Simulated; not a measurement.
CdTe (zinc blende, F-43m) at seven volumes, DFT-PBEsol with PAW potentials, scaled uniformly. One row is withheld.

```
V (Å³/atom)  P (GPa)  gap on the k-mesh (eV)
-----------  -------  ----------------------
31.091             ?                       ?
32.116          2.97                    0.83
33.141          1.36                    0.74
34.166          0.00                    0.65
35.191         -1.14                    0.56
36.216         -2.10                    0.48
37.241         -2.90                    0.40
```

Q: Fit the shown pressures and predict the withheld one.

A: Third-order Birch–Murnaghan: P = (3/2)B₀(x^(7/2) − x^(5/2))[1 + (3/4)(B′ − 4)(x − 1)] with x = (V₀/V)^(2/3). Least squares on the six rows gives V₀ = 34.166 Å³/atom, B₀ = 41.39 GPa, B′ = 4.80. At V = 31.091, x = 1.0649 and P = 4.90 GPa. The run itself gave 4.89 GPa.

Q: Do the same for the gap.

A: A parabola in y = ln(V/V₀) has a value of 0.65 eV and a slope of about -2.9 eV at y = 0, with a slight upward curvature; at y = -0.0943 it gives 0.93 eV. The run gave 0.93 eV.

The PBEsol relaxation kept the symmetry of its start. Scalar-relativistic: spin–orbit coupling is off unless named, which matters more the heavier the elements.

Potentials: the earlier of the program's two PAW sets. The files were generated under PBE; for other functionals the program regenerates the frozen cores, and for LDA and PBEsol the local potential too.
